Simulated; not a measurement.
Starting cell, NbAs (NbAs type, space group I4_1md):

```
NbAs
1.0
   -1.72903     1.72903     5.88217
    1.72903    -1.72903     5.88217
    1.72903     1.72903    -5.88217
Nb As
2 2
Direct
  0.99911   0.99911   0.00000
  0.74911   0.24911   0.50000
  0.41689   0.41689   0.00000
  0.16689   0.66689   0.50000
```

In this cell atom 4 (As, nearest neighbour Nb at 2.624 Å; its periodic images, 3.5 Å or more away, move with it) is moved by s towards the nearest neighbour, unit vector (0.659, 0.000, -0.752); all other atoms and the cell stay fixed.

The numbers are results of r2SCAN (plane waves to 500 eV, PAW, scalar-relativistic), not measurements. k mesh 15×15×15 (Γ-centred), Fermi-Dirac smearing 0.05 eV. The energy includes the smearing's −TS. Left out: 2 of 11 points, with atoms too close for the PAW data. With partly filled bands, energies and forces of such displacements shift with the k mesh and the smearing. At this level the bands of NbAs touch or barely overlap. NbAs is run without spin polarisation. NbAs was relaxed with its symmetry unable to fall. Relaxed NbAs has the space group of a phase filed in the COD or a table of measured cells, and wasn't matched to it further. ΔE is measured from the undisplaced structure. The last digit holds for this mesh only.

```json
[
 {"s (Å)": "-0.790", "ΔE (meV/cell)": "withheld"},
 {"s (Å)": "-0.632", "ΔE (meV/cell)": "2776.3"},
 {"s (Å)": "-0.474", "ΔE (meV/cell)": "1530.0"},
 {"s (Å)": "-0.316", "ΔE (meV/cell)": "663.6"},
 {"s (Å)": "-0.158", "ΔE (meV/cell)": "163.1"},
 {"s (Å)": "0.000", "ΔE (meV/cell)": "0.0"},
 {"s (Å)": "0.158", "ΔE (meV/cell)": "172.1"},
 {"s (Å)": "0.316", "ΔE (meV/cell)": "755.9"},
 {"s (Å)": "0.474", "ΔE (meV/cell)": "1932.9"}
]
```

**Question.** Fit a polynomial form (powers 2, 3, 4) to the given rows and predict ΔE at s = -0.790.

**Answer.** Least squares on the 8 given rows: ΔE = (6955)·s² + (1924)·s³ + (3075)·s⁴, in meV/cell with s in Å; root-mean-square residual 13.61 meV/cell. At -0.790 the fit gives 4589.7 meV/cell; the calculation gives 4362.2 meV/cell, so the extrapolation is off by 227.5 (+5.2 %). The quadratic term alone would give 4340.6 meV/cell.

(A displaced cell: forces are minus the slopes of the energy, force constants its curvatures, and phonons follow from these.)
